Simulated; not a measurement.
**Si$_{2}$Ru: what symmetry allows forces and stress to be**

```
Si Ru
1.0
     2.79200   -0.11520    0.00000
    -0.11520    2.79200    0.00000
     0.00000    0.00000    5.28296
Si Ru
2 1
Direct
  0.50884 0.50884 0.71314
  0.50884 0.50884 0.28686
  0.98233 0.98233 0.00000
```

Method: DFT PBE, scalar-relativistic, plane waves, PAW.

Settings: cutoff 420 eV, Γ-centred mesh 14×14×8 on the computed 3-atom cell, Gaussian smearing of 0.10 eV; no spin polarisation.

This distorted cell has space group Amm2, with 4 operations.

Without a calculation: in which directions can each atom feel a force?

A force must be left unchanged by every operation that keeps its atom in place, so it lies in the space that those operations leave fixed. Atoms that the group maps onto each other feel forces of one size.
| atom | site symmetry | operations at the site | equivalent to atom | allowed force (Cartesian) |
| --- | --- | --- | --- | --- |
| Si1 | .m. | 2 | 1 | in the plane normal to (0.71, -0.71, 0.00) |
| Si2 | .m. | 2 | 1 | in the plane normal to (0.71, -0.71, 0.00) |
| Ru3 | mm2 | 4 | 3 | along (0.71, 0.71, 0.00) |

That leaves 3 independent force components of 9, tied by 1 condition that the forces sum to zero, so 2 remain. A relaxation in this cell that keeps the symmetry moves the atoms in these directions alone.

And the stress tensor?

It must be invariant under the point group, which leaves 3 independent components: yz, xz vanish; xx = yy.

Do the computed values obey this?

Yes. Forces (eV/Å):
```
Si1 -0.378 -0.378  0.626
Si2 -0.378 -0.378 -0.626
Ru3  0.756  0.756  0.000
```

Stress (GPa, compression positive, xx yy zz yz xz xy): 13.10 13.10 9.57 0.00 0.00 8.69. The program imposes the same operations on density, forces and stress, so this confirms the analysis and is no independent test of the calculation.

Time and hardware: the PBE single point behind this (3 atoms in its input) needed 8.4 s on one thread (processor not recorded). The program was a development build.
